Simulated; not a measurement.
## Structure search for EuSiF

All numbers below come from DFT PBE, scalar-relativistic, plane waves, PAW. All cells share a 420 eV cutoff and Γ-centred k meshes spaced at most about 0.3 Å⁻¹ (about 0.25 or finer for metals, 2π included). Spin is collinear.

Formation energies are uncorrected and refer to the elements' standard structures at the same level (F₂ as a molecule).

These are static total energies at zero pressure. Only the structures computed here compete, so a lower one can exist. The 4f shell of Eu is treated without a Hubbard U, which places its levels poorly. The magnetic state reached may not be the lowest.

Invented guesses were relaxed alike, and ends that match in structure, energy and magnetic state were merged. ΔE counts from the first row. Coordination counts F atoms around Eu and Si (those within 1.25 times the shortest such distance or 1.15 times the sum of covalent radii, 1.27 where that leaves under three; the shortest distance is added where it exceeds 1.18 times the sum of covalent radii). The ends were matched against large subsets of the Crystallography Open Database and the Materials Project, so a missing match doesn't prove that a structure is unreported.

```csv
#,reached from,type and space group,atoms,Å³/atom,coordination,ΔE (meV/atom),gap on mesh (eV),moments,in databases
1,YSnAu type (P6_3mc),P6_3mc (No. 186),6,22.3,"Eu 3, Si 1",0,0.00,"parallel, 6.6 μB",no match
2,ErCuGe type (P-6m2),P-6m2 (No. 187),3,20.0,"Eu 6 from 3.1 Å, Si 3 from 2.6 Å",305,0.00,"parallel, 6.7 μB",no match
3,CeCuSn type (P6_3/mmc),P6_3/mmc (No. 194),6,20.8,"Eu 6 from 3.2 Å, Si 3 from 2.4 Å",323,0.00,"parallel, 6.8 μB",no match
4,LuCoC type (P4/mmm),P4/mmm (No. 123),3,26.9,"Eu 8 from 3.7 Å, Si 2 from 2.2 Å",433,0.00,"parallel, 6.8 μB",no match
5,PrCuSi type (P-6m2),P-6m2 (No. 187),3,21.4,"Eu 6 from 3.2 Å, Si 6 from 3.2 Å",749,0.00,"parallel, 6.8 μB",no match
```

The lowest: Space group P6_3mc (No. 186), hexagonal, a = 4.342 Å, c = 8.208 Å. Eu is surrounded by 3 F at 2.53 Å, 3 Si at 3.13 Å and 3 Si at 3.36 Å; Si is surrounded by 1 F at 1.89 Å, 3 Eu at 3.13 Å, 3 F at 3.35 Å and 3 Eu at 3.36 Å; around F lie 1 Si at 1.89 Å and 3 Eu at 2.53 Å. Its energy over the elements is −1.21 eV/atom. It lies below the elements, which doesn't yet make it stable against other compounds or structures. An observed structure of this formula, if there is one, may be missing.

```cif
data_structure
_symmetry_space_group_name_H-M 'P6_3mc'
_symmetry_Int_Tables_number 186
_cell_length_a 4.3417
_cell_length_b 4.3417
_cell_length_c 8.2080
_cell_angle_alpha 90.000
_cell_angle_beta 90.000
_cell_angle_gamma 120.000
_cell_volume 133.99
loop_
_atom_site_label
_atom_site_type_symbol
_atom_site_symmetry_multiplicity
_atom_site_Wyckoff_symbol
_atom_site_fract_x
_atom_site_fract_y
_atom_site_fract_z
_atom_site_occupancy
Eu1 Eu 2 a 0.00000 0.00000 0.65914 1
Si1 Si 2 b 0.33333 0.66667 0.93159 1
F1 F 2 b 0.66667 0.33333 0.20156 1
```

The second: Space group P-6m2 (No. 187), hexagonal, a = 4.478 Å, c = 3.455 Å. Eu has 6 F at 3.11 Å, 6 Si at 3.11 Å and 2 Eu at 3.46 Å; Si has 3 F at 2.59 Å and 6 Eu at 3.11 Å; F has 3 Si at 2.59 Å and 6 Eu at 3.11 Å. The shortest distance is 1.89 Å (Si–F) in the first and 2.59 Å (Si–F) in the second. Cells relaxed within their symmetry can be saddle points. Some types were kept out of the candidates beforehand, so the set may lack a known form.
